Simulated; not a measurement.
BP:
Space group F-43m (No. 216); a = b = c = 4.520 Å, α = β = γ = 90.00°

```csv
atom,site,symmetry,x,y,z
B,4a,-43m,0.0000,0.0000,0.0000
P,4c,-43m,0.2500,0.2500,0.2500
```
(The calculation used a cell of 2 atoms; values per cell refer to that cell.)

Relaxed with PBEsol.

Task: Give the optical modes at the zone centre with their infrared activity from DFPT, DFT-PBEsol with PAW potentials.

Result: Transverse frequencies, without the LO–TO term; a row sums one degenerate level.

| ω (cm⁻¹) | degeneracy | IR ((D/Å)²/amu) | activity | symmetry |
|---|---|---|---|---|
| 811 | 3 | 2.74 | IR | T2 |

Task: How high does the top mode go among those that the LO–TO term moves?

Result: 817 cm⁻¹ for q along x.

The PBEsol relaxation kept the symmetry of its start; phonons on a q-mesh show no instability.

Potentials: the earlier of the program's two PAW sets. The files were generated under PBE; for other functionals the program regenerates the frozen cores, and for LDA and PBEsol the local potential too.
